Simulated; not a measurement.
Name crystals whose computed values (plane-wave PAW PBEsol) fall in these windows: B₀ by P(V) fit (GPa) 40 to 58; Θ_D (K) 180 to 220; G_Hill (GPa) 28 to 42.



```json
[
 {"crystal": "Lu, hcp (Mg type)", "B₀ by P(V) fit (GPa)": "50.0", "Θ_D (K)": "199", "G_Hill (GPa)": "35.2"},
 {"crystal": "Ce, fcc (Cu type)", "B₀ by P(V) fit (GPa)": "49.7", "Θ_D (K)": "220", "G_Hill (GPa)": "36.0"}
]
```
Others may fit too.

The 4f shell is in the valence, and the state reached may lie above the lowest one. Relaxed far from the usual cell of the phase: Ce, fcc (Cu type). Began spin-polarised and lost the moments: Ce, fcc (Cu type). All cells were relaxed under the symmetry of their starts (and spin orders); stability against distortions was not tested throughout. No Hubbard U is applied. Scalar-relativistic: spin–orbit coupling is off unless named, which matters more the heavier the elements.

Potentials: the later of the program's two PAW sets.
